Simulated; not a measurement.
SiW (CsCl type), relaxed with PBE (plane waves, PAW): a = b = c = 3.057 Å, α = β = γ = 90.00°.

```
Property              Value
--------------------  -----
ΔH_f (eV/atom)         0.13
B₀ by P(V) fit (GPa)    233
```

Task: The same phase is relaxed and computed with r²SCAN in the same code. What are the cell and these values now?

Result: a = b = c = 3.037 Å, α = β = γ = 90.00°.

- ΔH_f (eV/atom) = 0.21
- B₀ by P(V) fit (GPa) = 251

Constructed cells (a structure type filled with these elements, in neither database checked): SiW, CsCl type. All cells were relaxed under the symmetry of their starts (and spin orders); stability against distortions was not tested throughout. Named crystals with no word on spin ran without spin polarisation. Spin–orbit coupling is left out wherever it is not named.

Potentials: the earlier of the program's two PAW sets. The files were generated under PBE; for other functionals the program regenerates the frozen cores, and for LDA and PBEsol the local potential too.

The program is a plane-wave DFT code.

Formation energies count from the lowest solids of the elements computed at the same level, not from gases.
